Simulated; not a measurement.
In2Bi in space group P6_3/mmc (No. 194; In on 2a, In on 2d, Bi on 2c) at seven volumes, DFT-PBEsol with PAW potentials, shape and atoms relaxed at each. One row is withheld.

```csv
V (Å³/atom),P (GPa)
25.338,5.49
26.173,3.30
27.008,1.49
27.844,0.00
28.679,-1.24
29.514,-2.27
30.350,?
```

Fit the shown pressures and predict the withheld one.

P = (3/2)B₀(x^(7/2) − x^(5/2))[1 + (3/4)(B′ − 4)(x − 1)] with x = (V₀/V)^(2/3). Least squares on the six rows gives V₀ = 27.841 Å³/atom, B₀ = 45.4 GPa, B′ = 5.31. At V = 30.350, x = 0.9441 and P = -3.12 GPa. The run itself gave -3.13 GPa.

The first step of the workflow began from a Materials Project structure, measured or hypothetical; the Crystallography Open Database files this formula in space group No. 194, but the cells were not matched. Its standing as an ambient phase is unchecked. Symmetry was held in the PBEsol relaxation; of distortions, only those at the zone centre were tested, at zero pressure, and one mode came out weakly unstable (7.6i cm⁻¹), so the curve belongs to the symmetry-held structure. Spin–orbit coupling is left out wherever it is not named.

Potentials: the later of the program's two PAW sets.
